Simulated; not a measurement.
# How much do the gradients of BiTe depend on the method?

Cell: a COD entry, its atoms then relaxed with PBE in this cell.

Space group P-3m1 (No. 164); a = 4.4220, c = 24.0500 Å, γ = 120.00°.

```csv
site,Wyckoff,site symmetry,x,y,z
Bi1,2c,3m.,0.0000,0.0000,0.1248
Bi3,2d,3m.,0.3333,0.6667,0.2916
Bi5,2d,3m.,0.6667,0.3333,0.4650
Te7,2d,3m.,0.3333,0.6667,0.0536
Te9,2d,3m.,0.6667,0.3333,0.2087
Te11,2c,3m.,0.0000,0.0000,0.3636
```

One atom of each set is listed.

First run. Level of theory: DFT, PBE, plane waves and PAW, scalar-relativistic, 420 eV cutoff, Γ-centred 11×11×2 k-points, Fermi–Dirac smearing 0.05 eV.

```tsv
site	V_zz (10²¹ V/m²)	η
Bi1	0.77	0.00
Bi3	2.62	0.00
Bi5	6.26	0.00
Te7	-1.35	0.00
Te9	8.10	0.00
Te11	0.40	0.00
```

Second run. The same atoms and settings, except that the functional is r2SCAN and the cutoff is 500 eV.

(1) Given the first result, estimate the second.

Results:

(1) 

```csv
site,V_zz,η,change of V_zz
Bi1,1.35,0.00,+0.58
Bi3,3.27,0.00,+0.65
Bi5,4.47,0.00,-1.79
Te7,-2.68,0.00,-1.33
Te9,8.20,0.00,+0.10
Te11,-0.54,0.00,-0.94
```

The largest change of V_zz is on Bi5, from 6.26 to 4.47. In per cent, |V_zz| changes by -29 to +75 on Bi, +1 to +99 on Te (all sites that start above 0.5). V_zz changes sign on Te11 (same axis).

Spin–orbit coupling is left out, which by the program's warning shifts gradients at and beside heavy atoms such as Bi by some per cent, and by up to a factor of two.
For the first run: With a gap of 0.16 eV under a smearing of 0.05 eV the band edges are partly filled, so small gradients can hang on the smearing and the k-mesh.
For the second run: The largest force is 0.3 eV/Å, so the atoms aren't at the calculated equilibrium and relaxing them would move these values. With a gap of 0.11 eV under a smearing of 0.05 eV the band edges are partly filled, so small gradients can hang on the smearing and the k-mesh.

Of two timed runs behind this (inputs of 12 atoms), the shorter took 63 s of wall time and the longer 1.8 min, on 4 threads of Intel Xeon Platinum 8259CL (Skylake/Cascade Lake). Launch command: `dft run input.yaml --threads 4 --pin off --max-ram 8192MiB --backend cpu --events-out ev --progress --plain --runs-dir out`. The hosts were shared with other jobs. The program was a development build.
